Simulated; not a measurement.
WN, in the lowest among the structures calculated here: P-6m2 (No. 187), hP2; a = 2.8428 Å, b = 2.8428 Å, c = 2.8748 Å, α = 90.00°, β = 90.00°, γ = 120.00°; W 1a (0.000, 0.000, 0.000); N 1f (0.667, 0.333, 0.500). Computed with PBEsol (plane waves to 420 eV, PAW, scalar-relativistic). Element references, the lowest calculated here: W (Im-3m), N (Pa-3); gases are represented by their molecular solids.

Question: What formation energy of this P-6m2 form of WN from the elements does PBEsol give?

Answer: -0.27 eV/atom.

Static energies, no anion corrections, no zero-point energy. Values are rounded to 0.01 eV/atom. Spin-orbit coupling is missing from these energies, which matters for elements this heavy. The compounds carry no spin polarisation. The relaxed primitive cell holds an odd number of electrons. A magnetic state may lie lower.
